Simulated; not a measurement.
SnS (rock salt)

```
SnS
1.0
    0.00000     2.87189     2.87189
    2.87189     0.00000     2.87189
    2.87189     2.87189     0.00000
Sn S
1 1
Cartesian
  2.87189   2.87189   2.87189
  0.00000   0.00000   0.00000
```

The volume is varied about the relaxed value V₀ at fixed cell shape. Symmetry pins the atoms to their sites.

Calculation: PBEsol (plane waves to 420 eV, PAW, scalar-relativistic). k mesh 14×14×14 (Γ-centred), Fermi-Dirac smearing 0.05 eV. The energy includes the smearing's −TS. Compression counts positive. SnS was relaxed with its symmetry unable to fall. The relaxation of SnS began in P3_121 and ended in this group. This is one of several known forms of SnS; the measured ambient cells at hand have space group No. 62. The zero of ΔE is the relaxed starting cell.

Problem. Give the computed ΔE (meV/atom) and P (GPa) at V/V₀ = 0.867, 0.920, 0.973, 1.027, 1.080.

Solution. 
```
V/V₀   ΔE (meV/atom)  P (GPa)
-----  -------------  -------
0.867            100     11.5
0.920             33      5.9
0.973              3      1.7
1.027              3     -1.5
1.080             25     -4.0
```

(A scan under strain: stresses follow from slopes of the energy per volume, elastic moduli from its curvatures.)
